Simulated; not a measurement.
The relaxed structure here is a generated cell of SnO: the first start was made by a random draw of sites in a space group, and the end was not matched to a known phase here, so it may be hypothetical. Known forms of SnO include space group No. 129.

The end point of a relaxation of SnO. All values below come from PBE (plane waves to 420 eV, PAW, scalar-relativistic).

```cif
data_O4Sn4
_chemical_formula_sum 'O4 Sn4'
_space_group_name_H-M_alt 'P 1'
_space_group_IT_number 1
_cell_length_a 5.51342
_cell_length_b 5.51342
_cell_length_c 5.91110
_cell_angle_alpha 90.000
_cell_angle_beta 90.000
_cell_angle_gamma 120.000
loop_
_space_group_symop_operation_xyz
  'x, y, z'
loop_
_atom_site_label
_atom_site_type_symbol
_atom_site_fract_x
_atom_site_fract_y
_atom_site_fract_z
_atom_site_occupancy
O1 O 0.33333 0.66667 0.62242 1
O2 O 0.66667 0.33333 0.62242 1
O3 O 0.66667 0.33333 0.37758 1
O4 O 0.33333 0.66667 0.37758 1
Sn1 Sn 0.33333 0.66667 0.00000 1
Sn2 Sn 0.66667 0.33333 0.00000 1
Sn3 Sn 0.00000 0.00000 0.50000 1
Sn4 Sn 0.00000 0.00000 0.00000 1
```

Q: Determine the symmetry and give the standard cell with its independent sites.

A: Space group P6/mmm (No. 191); a = 5.513 Å, b = 5.513 Å, c = 5.911 Å, α = 90.00°, β = 90.00°, γ = 120.00°

```json
[
 {"atom": "O", "site": "4h", "symmetry": "3m.", "x": "0.3333", "y": "0.6667", "z": "0.3776"},
 {"atom": "Sn", "site": "2c", "symmetry": "-6m2", "x": "0.3333", "y": "0.6667", "z": "0.0000"},
 {"atom": "Sn", "site": "1b", "symmetry": "6/mmm", "x": "0.0000", "y": "0.0000", "z": "0.5000"},
 {"atom": "Sn", "site": "1a", "symmetry": "6/mmm", "x": "0.0000", "y": "0.0000", "z": "0.0000"}
]
```

Q: Give the shortest distances between elements (the closest pairs, up to four, under 3.6 Å).

A: O–O 1.45 Å; O–Sn 2.23 Å; Sn–Sn 2.96 Å.

| Property | Result |
|---|---|
| Volume per atom | 19.45 Å³ |
| Band gap | zero (metallic) |
| Density of states at the Fermi level | about 0.66 states/eV/atom (0.05 eV Fermi–Dirac broadening, 10×10×8 k-mesh) |

The relaxed cell holds bonded O–O pairs (1.45 Å). The calculation was not spin-polarised, so magnetism was not tested.

The run could not lose the symmetry of its start: the end is stationary, and may be a saddle point rather than a minimum.
